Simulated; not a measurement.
# NiIr, a known structure type with other elements, at an estimated volume

```
CELL_PARAMETERS angstrom
3.81441 0.00000 0.00000
0.00000 3.81441 0.00000
0.00000 0.00000 3.55538
ATOMIC_POSITIONS crystal
Ir 0.50000 0.50000 0.00000
Ir 0.00000 0.00000 0.00000
Ni 0.00000 0.50000 0.50000
Ni 0.50000 0.00000 0.50000
```

Method: PBEsol, spin-orbit coupling; PAW, plane waves to 420 eV, 7×7×8 Γ-centred mesh, fermi-dirac occupations (width 0.058 eV), atoms fixed.

The state carries no moments; the state need not be the lowest.

Problem. Give the Bader charges.

Solution. Bader charges in e: Ni +0.25, Ir -0.25. In the mean Ni gives up most and Ir takes most.

Problem. What happens at the Fermi level?

Solution. It is a metal, with about 5.1 states/eV a cell as the mean within 0.25 eV of the Fermi level, mostly Ir d (52 %) and Ni d (42 %).

Problem. Is it stable against the elements?

Solution. 0.06 eV an atom against the elements' usual phases (free molecules for gases, crystals otherwise, with no correction for O₂ or N₂), so at this geometry it isn't bound against them. Relaxing would lower it.

Problem. Is the cell too large or too small?

Solution. The pressure is -13.5 GPa (compression positive), so with the atoms held at these fractions the cell would first shrink. The principal stresses -14.8, -14.8, -11.0 GPa differ, so its shape would change too.

Origin: a known structure type with other elements, at an estimated volume, so it need not be a known compound. Caveats: the SCF threshold is loose for a stress.

Run time: the run behind this (4 atoms in its input) took 2 min of wall time on 2 threads (processor not recorded). The program was a development build.
